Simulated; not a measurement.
VO₂:
```xyz
6
Lattice="4.5365 0.0000 0.0000 0.0000 4.5365 0.0000 0.0000 0.0000 2.8040" Properties=species:S:1:pos:R:3 pbc="T T T"
V      0.0000     0.0000     0.0000
V      2.2683     2.2683     1.4020
O      1.3563     1.3563     0.0000
O      3.1802     3.1802     0.0000
O      0.9119     3.6246     1.4020
O      3.6246     0.9119     1.4020
```
The run started spin-polarised and ended ferromagnetic, with a total moment of -1.99 μB per cell (↓ is the majority spin).

Relaxed with PBEsol. Special points in fractions of this cell's reciprocal vectors: Γ (0.000, 0.000, 0.000); X (0.000, 0.500, 0.000); M (0.500, 0.500, 0.000); Z (0.000, 0.000, 0.500); R (0.000, 0.500, 0.500); A (0.500, 0.500, 0.500).

**Question.** List the band energies nearest the Fermi level at these points for PBEsol in a plane-wave PAW code.

**Answer.** In eV from the Fermi level; about four levels below and three above (degenerate sets whole), none deeper than 8.9 eV; points with the same levels are listed once.

```
k                      below                above
---  -----------------------  -------------------
Γ ↑  -2.20 -2.11 -2.11 -1.60       0.03 0.07 0.72
X ↑  -3.21 -3.21 -2.38 -2.38  0.66 0.66 1.44 1.44
M ↑  -2.86 -2.86 -0.02 -0.02  0.87 0.87 2.27 2.27
Z ↑  -4.14 -4.14 -3.24 -3.24  1.34 1.34 1.77 1.77
R ↑  -3.80 -3.80 -2.74 -2.74  0.18 0.18 1.74 1.74
A ↑  -3.04 -3.04 -2.35 -2.35  0.99 0.99 1.37 1.37
Γ ↓  -0.89 -0.32 -0.32 -0.28  1.91 2.01 4.15 4.15
X ↓  -2.34 -2.34 -0.36 -0.36  0.35 0.35 1.02 1.02
M ↓  -1.07 -1.07 -0.30 -0.30  1.44 1.44 3.40 3.40
Z ↓  -4.26 -4.26 -3.29 -3.29  0.42 0.42 0.65 0.65
R ↓  -2.67 -2.67 -0.91 -0.91  0.63 0.63 1.35 1.35
A ↓  -3.14 -3.14 -2.36 -2.36  0.07 0.07 0.43 0.43
```

Space group P4_2/mnm (rutile). This is a known high-temperature phase of the composition, computed here at zero pressure and temperature. The PBEsol relaxation kept the symmetry of its start; whether a distortion lowers the energy is not shown. Spin order of the final state: ferromagnetic, chosen from 5 collinear starts compared on coarse meshes (ties went to the first, and starts can fall back to one state), not a proven ground state. No Hubbard U is applied. The compound may be a true metal, but semilocal functionals without U, or a wrong spin order, can also close a gap.

Potentials: the earlier of the program's two PAW sets. The files were generated under PBE; for other functionals the program regenerates the frozen cores, and for LDA and PBEsol the local potential too.
